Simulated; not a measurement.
A run. Input:

Input:
```yaml
crystal:
  lattice:
    - [3.7688341588, 0.0, 0.0]
    - [0.0, 4.2344900183, 0.0]
    - [0.0, 0.0, 10.6728100642]
  atoms:
    - { symbol: In, position: [0.0, 0.5, 0.8560419508] }
    - { symbol: In, position: [0.0, 0.0, 0.1411334016] }
    - { symbol: In, position: [0.5, 0.0, 0.6463685617] }
    - { symbol: Sn, position: [0.5, 0.5, 0.3550806268] }
    - { symbol: Au, position: [0.5, 0.5, 0.0926554657] }
    - { symbol: Au, position: [0.0, 0.5, 0.5940807869] }
    - { symbol: Au, position: [0.0, 0.0, 0.4059367146] }
    - { symbol: Au, position: [0.5, 0.0, 0.9087024921] }
kpoints:
  mp_grid: { grid: [11, 10, 4] }
hamiltonian:
  xc: r2scan
  pseudopotentials: { kind: paw }
scf:
  occupations: { method: gaussian, width: 0.1 }
relax:
  f_tol: 0.01
  max_steps: 60
  cell: { stress_tol: 0.008 }
output: { eigenvalues: true }
```

Output (shortened):

```
Pseudopotential: In, paw, valence charge 13
Pseudopotential: Sn, paw, valence charge 14
Pseudopotential: Au, paw, valence charge 19
Functional definition: r2SCAN
Crystal: 8 atoms, lattice volume = 170.328 Å³
Basis set: ecut = 500 eV, 4301 PW (Γ), exchange–correlation on 120×128×320 points (64 copies of the dense FFT grid, shifted against one another)
Bands: 78, of which v1, the nominal top of the filled ones, is band 65 counted from 1 (64 counted from 0)
Symmetry: 4 space group operations
Space group: Pmm2 (ITA 25), of the structure as read, at distance tolerance 5.5e-5 Å
k-points: 108 of 440 (time reversal used)
SCF 1 converged in 9 iterations: F = -75529.948347 eV  dr2 = 3.42e-8
relax step   1: F+E_penalty+E_count = -75529.94834732 eV  Δ(F+E_penalty+E_count) = +0.000e0 eV  max|allowed force component| = 5.206e-2 eV/Å  Δτ_max = 0.0000 Å  P = -0.077 GPa  Ω = 170.328 Å³  (9 SCF iters, dr2 threshold 1.00e-7 eV, accepted)
Crystal: 8 atoms, lattice volume = 169.953 Å³
SCF 2 converged in 8 iterations: F = -75529.949152 eV  dr2 = 1.64e-7
relax step   2: F+E_penalty+E_count = -75529.94915211 eV  Δ(F+E_penalty+E_count) = -8.048e-4 eV  max|allowed force component| = 6.033e-2 eV/Å  Δτ_max = 0.0310 Å  P = +0.085 GPa  Ω = 169.953 Å³  energy of the carried Pulay correction = +1.022e-4 eV  (8 SCF …
Crystal: 8 atoms, lattice volume = 170.168 Å³
SCF 3 converged in 7 iterations: F = -75529.950103 eV  dr2 = 1.02e-7
relax step   3: F+E_penalty+E_count = -75529.95010278 eV  Δ(F+E_penalty+E_count) = -9.507e-4 eV  max|allowed force component| = 8.317e-3 eV/Å  Δτ_max = 0.0131 Å  P = -0.003 GPa  Ω = 170.168 Å³  energy of the carried Pulay correction = +4.355e-5 eV  (7 SCF …
Crystal: 8 atoms, lattice volume = 169.934 Å³
Basis set: ecut = 500 eV, 4317 PW (Γ), exchange–correlation on 120×128×320 points (64 copies of the dense FFT grid, shifted against one another)
the search or the solves at the SCF's close seem to have found levels that the self-consistency loop had missed (the run counts 1) …
SCF 4 converged in 8 iterations: F = -75529.950131 eV  dr2 = 7.15e-9
relax step   4: F+E_penalty+E_count = -75529.95013111 eV  Δ(F+E_penalty+E_count) = -2.833e-5 eV  max|allowed force component| = 8.542e-3 eV/Å  Δτ_max = 0.0055 Å  P = +0.170 GPa  Ω = 169.934 Å³  energy of the carried Pulay correction = +1.074e-4 eV  (8 SCF …
Crystal: 8 atoms, lattice volume = 170.213 Å³
SCF 5 converged in 11 iterations: F = -75529.950232 eV  dr2 = 9.84e-13
relax step   5: F+E_penalty+E_count = -75529.95023183 eV  Δ(F+E_penalty+E_count) = -1.290e-4 eV  max|allowed force component| = 1.617e-3 eV/Å  Δτ_max = 0.0036 Å  P = +0.002 GPa  Ω = 170.213 Å³  energy of the carried Pulay correction = +3.125e-5 eV  (11 SCF iters, accepted)
Crystal: 8 atoms, lattice volume = 170.249 Å³
SCF 6 converged in 8 iterations: F = -75529.950246 eV  dr2 = 9.80e-10
relax step   6: F+E_penalty+E_count = -75529.95024568 eV  Δ(F+E_penalty+E_count) = -1.385e-5 eV  max|allowed force component| = 1.319e-3 eV/Å  Δτ_max = 0.0014 Å  P = +0.003 GPa  Ω = 170.249 Å³  energy of the carried Pulay correction = +2.169e-5 eV  (8 SCF …
Crystal: 8 atoms, lattice volume = 170.249 Å³
SCF 7 converged in 7 iterations: F = -75529.950225 eV  dr2 = 6.72e-13
relax step   7: F+E_penalty+E_count = -75529.95022507 eV  Δ(F+E_penalty+E_count) = +2.061e-5 eV  max|allowed force component| = 1.293e-3 eV/Å  Δτ_max = 0.0000 Å  P = +0.003 GPa  Ω = 170.249 Å³  stress off target by 5.94e-3 GPa  SCF on the basis re-selected at …
SCF converged after 7 iterations
Free energy (F): -75529.950225 eV
Harris-Foulkes:  -75529.950225 eV  (|F-HF|=2.91e-11)
Internal energy: -75529.937027 eV  (E = F + TS)
E sigma→0 (E₀):  -75529.943626 eV
Entropy (-TS):   -0.013198 eV (-1.650 meV/atom)
Fermi energy:    14.811796 eV
--- Per-component energies (eV) ---
  E_band       = -1336.768007
  E_kinetic    = 3335.735222
  E_local      = -12524.707124  (includes V_loc(G=0)·N_el)
  E_nonlocal   = 1364.457540
  E_hartree    = 5414.517177
  E_xc         = -1853.318576
  E_vxc        = -1658.632924  (∫ρ·V_xc dr)
  E_paw        = -55632.251723  (= ΣΔE_a)
  E_vpaw       = -2797.046757  (= ΣTr[D̂ρ^β])
  E_aug_tail   = 0.002857  (compensation charges beyond the density's cutoff)
  E_vtau       = 114.388812  (kinetic-family band-sum trace: ∫τ·v_τ [+ j·A + Jᵃ·Aᵃ] dr)
  E_ewald      = -15637.299062
  E_core_change = 2.926663  (= ΣΔE_core)
  E_smearing   = -0.013198  (= −TS)
  E_closure    = 0.000000  (closes the sum)
  Σ components = -75529.950225   (vs F -75529.950225, Δ=0.00e0)
--- Forces (eV/Å), atoms counted from 1 ---
  atom   1  In     0.00000000     0.00000000     0.00027731
  atom   2  In     0.00000000     0.00000000     0.00109106
  atom   3  In     0.00000000     0.00000000    -0.00028162
  atom   4  Sn     0.00000000     0.00000000    -0.00063110
  atom   5  Au     0.00000000     0.00000000    -0.00129303
  atom   6  Au     0.00000000     0.00000000    -0.00080410
  atom   7  Au     0.00000000     0.00000000     0.00102056
  atom   8  Au     0.00000000     0.00000000     0.00062102
  max |Σ_I F_I| component: 9.84e-8 eV/Å
--- Stress (GPa, compression-positive) ---
        0.005943       0.000000       0.000000
        0.000000      -0.002287       0.000000
        0.000000       0.000000       0.004755
  P = ⅓ Tr σ = 0.0028 GPa (0.028 kbar)
--- Band table (eV; the first three rows and the last of 108) ---
  k-point 0: bands = ["-93.5547", "-93.5400", "-93.4701", "-93.4233", "-44.4327", "-44.4068", "-44.3991", "-44.3787", "-44.3724", "-44.3525", "-44.3154", "-44.3065", "-44.2815", "-44.2746", "-44.2650", "-44.2409", "-7.6799", "-7.6524", "-7.6389", "-7.6347", …
  k-point 1: bands = ["-93.5547", "-93.5400", "-93.4701", "-93.4233", "-44.4327", "-44.4068", "-44.3991", "-44.3787", "-44.3724", "-44.3525", "-44.3154", "-44.3065", "-44.2815", "-44.2746", "-44.2650", "-44.2409", "-7.6799", "-7.6524", "-7.6389", "-7.6347", …
  k-point 2: bands = ["-93.5547", "-93.5400", "-93.4701", "-93.4233", "-44.4327", "-44.4068", "-44.3991", "-44.3787", "-44.3724", "-44.3525", "-44.3154", "-44.3065", "-44.2815", "-44.2746", "-44.2650", "-44.2409", "-7.6799", "-7.6524", "-7.6389", "-7.6347", …
  k-point 107: bands = ["-93.5546", "-93.5399", "-93.4701", "-93.4233", "-44.4340", "-44.4075", "-44.4056", "-44.3816", "-44.3757", "-44.3555", "-44.3130", "-44.3018", "-44.2854", "-44.2711", "-44.2645", "-44.2445", "-7.6751", "-7.6518", "-7.6433", "-7.6174", …
--- Relaxed structure (6 steps of the walk, 5 accepted, 1 SCFs on fresh bases) ---
  F+E_penalty+E_count = -75529.95022507 eV   max|allowed force component| = 1.293e-3 eV/Å   (the final SCF, on the basis selected at the relaxed cell)
  cell:  # Å, volume = 170.2485 Å³
    - [3.7683675097125175, 0.0, 0.0]
    - [0.0, 4.21477122630216, 0.0]
    - [0.0, 0.0, 10.719045826197215]
  atoms:
    - { symbol: In, position: [0.0, 0.5, 0.855114841326032] }
    - { symbol: In, position: [0.0, 0.0, 0.14098895789732] }
    - { symbol: In, position: [0.5, 0.0, 0.6481156694068692] }
    - { symbol: Sn, position: [0.5, 0.5, 0.3541904700318189] }
    - { symbol: Au, position: [0.5, 0.5, 0.0930375254040793] }
    - { symbol: Au, position: [0.0, 0.5, 0.594049970478734] }
    - { symbol: Au, position: [0.0, 0.0, 0.4049935431186691] }
    - { symbol: Au, position: [0.5, 0.0, 0.9095090225364783] }
```

Cost: roughly 24 core-minutes on shared cores.

The first step of the workflow began from a Materials Project structure, measured or hypothetical; the Crystallography Open Database copy checked does not list it. With In and Sn taken as one species the cell has the higher symmetry Cmcm, so it may be an ordered model of a mixed-site phase. Its standing as an ambient phase is unchecked. Symmetry was held in the r²SCAN relaxation; whether a distortion lowers the energy is not shown. Scalar-relativistic: spin–orbit coupling is off unless named, which matters more the heavier the elements.

Potentials: the later of the program's two PAW sets.

The program is a plane-wave DFT code.
